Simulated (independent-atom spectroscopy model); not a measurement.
**Bi₂Se₃: microprobe k-ratios**

Material: Bi₂Se₃, density 6.82 g/cm³ (nominal value). Simulated microprobe data: single-scattering Monte Carlo (8000 tracks, Dirac elastic cross sections, Joy-Luo stopping), k-ratios against notional pure-element standards, absorption on the way out, no fluorescence or Coster-Kronig feeding. H to Be give no line.

Beam 15 keV at normal incidence, take-off angle 52.5°.

```csv
line,mass share (%),k-ratio,k / mass fraction,escaping fraction,mean depth (nm)
Bi Mα,63.8,0.559,0.88,0.77,260
Se Lα,36.2,0.315,0.87,0.62,280
```

Run: 0.66 s of CPU time on 1 thread of Intel(R) Xeon(R) Processor @ 2.60GHz (shared host), peak memory 0.87 GiB. The time includes the standards where they had not yet been cached.
